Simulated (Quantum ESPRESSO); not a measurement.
# Band energies of MoSeS

```xyz
6
Lattice="3.2201 0.0000 0.0000 -1.6100 2.7887 0.0000 0.0000 0.0000 12.4667" Properties=species:S:1:pos:R:3 pbc="T T T"
S      0.0000     1.8591     4.8129
S      1.6100     0.9296     7.6538
Se     1.6100     0.9296    10.8875
Se     0.0000     1.8591     1.5791
Mo     0.0000     0.0000     3.2855
Mo     0.0000     0.0000     9.1812
```

PBEsol (Quantum ESPRESSO, PseudoDojo norm-conserving, 86 Ry, scalar-relativistic); path ΓMKΓALHA,LM,KH; energies in eV from the valence-band maximum.

```
k (1/Å)  point  band 32  band 33  band 34  band 35  band 36  band 37  band 38  band 39
-------  -----  -------  -------  -------  -------  -------  -------  -------  -------
0.00         Γ    -2.00    -2.00    -1.41    -1.40     0.00     1.91     1.91     2.14
0.38              -2.36    -2.35    -1.45    -1.31    -0.71     1.10     1.62     1.73
0.75              -2.01    -1.98    -1.97    -1.83    -1.48     0.86     1.24     1.44
1.13         M    -2.12    -1.76    -1.69    -1.43    -1.28     1.31     1.36     1.69
1.56              -3.56    -3.17    -2.61    -1.10    -0.92     0.97     1.10     1.96
1.78         K    -3.53    -3.08    -3.08    -0.85    -0.85     0.78     0.83     1.95
1.96              -3.66    -3.06    -2.68    -1.05    -1.03     0.89     1.10     1.90
2.33              -2.78    -2.43    -1.86    -1.48    -1.44     0.50     1.33     1.49
2.71              -2.51    -2.12    -1.40    -1.25    -0.69     1.17     1.54     1.62
3.08         Γ    -2.00    -2.00    -1.41    -1.40     0.00     1.91     1.91     2.14
3.08         A    -2.02    -2.00    -2.00    -0.79    -0.04     1.93     1.93     2.09
3.24              -2.11    -2.06    -1.86    -0.83    -0.17     1.88     1.90     1.99
3.72              -2.32    -2.12    -2.09    -1.75    -1.39     0.93     1.29     1.41
4.04              -2.78    -1.64    -1.63    -1.62    -1.37     1.30     1.32     1.39
4.20         L    -2.83    -1.56    -1.55    -1.52    -1.29     1.33     1.33     1.58
4.37              -2.79    -2.23    -2.20    -1.22    -1.05     1.28     1.34     1.76
4.69              -3.83    -2.93    -2.90    -0.94    -0.91     0.91     0.98     1.71
4.85         H    -3.74    -3.02    -3.02    -0.83    -0.83     0.79     0.82     1.69
5.02              -3.84    -2.88    -2.85    -0.97    -0.97     0.90     1.00     1.69
5.34              -3.14    -2.22    -2.20    -1.50    -1.40     0.82     1.13     1.60
5.67              -2.55    -2.13    -1.61    -1.41    -1.05     1.00     1.29     1.53
5.99              -2.12    -2.04    -1.84    -0.84    -0.18     1.87     1.90     2.01
6.16         A    -2.02    -2.00    -2.00    -0.79    -0.04     1.93     1.93     2.09
6.16         L    -2.83    -1.56    -1.55    -1.52    -1.29     1.33     1.33     1.58
6.41         M    -2.12    -1.76    -1.69    -1.43    -1.28     1.31     1.36     1.69
6.41         K    -3.53    -3.08    -3.08    -0.85    -0.85     0.78     0.83     1.95
6.66         H    -3.74    -3.02    -3.02    -0.83    -0.83     0.79     0.82     1.69
```

The PBEsol gap is indirect, 0.50 eV, from Γ to 43 % of the way from K to Γ; the smallest direct gap is 1.61 eV.

Spin-orbit splittings are left out.

Geometry relaxed with PBE+D3(BJ).

The structure is a Materials Project entry; no match was found in the copy of COD used, and its stability was not checked.
